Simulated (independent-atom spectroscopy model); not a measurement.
Simulated microprobe data: single-scattering Monte Carlo (8000 tracks, Dirac elastic cross sections, Joy-Luo stopping), k-ratios against notional pure-element standards, absorption on the way out, no fluorescence or Coster-Kronig feeding. H to Be give no line.

Q: At 15 keV and take-off angle 40° a compound of density 7.326 g/cm³ gives the k-ratios Eu Lα 0.390, Co Kα 0.358, Si Kα 0.0779, Ge Lα 0.0489. It holds only these elements. What is its simplest formula?

A: The composition follows by iterating the matrix correction: Eu₂Co₄Si₃Ge, with mass fractions Eu 43.6 %, Co 33.8 %, Si 12.1 %, Ge 10.4 %. The matrix corrections, mass fraction over k-ratio, are Eu 1.12, Co 0.95, Si 1.55, Ge 2.13; the escaping fractions of the generated X-rays are Eu 0.97, Co 0.98, Si 0.49, Ge 0.33.

Run: 0.79 s of CPU time on 1 thread of Intel(R) Xeon(R) Processor @ 2.60GHz (shared host), peak memory 0.87 GiB. The time includes the standards where they had not yet been cached.
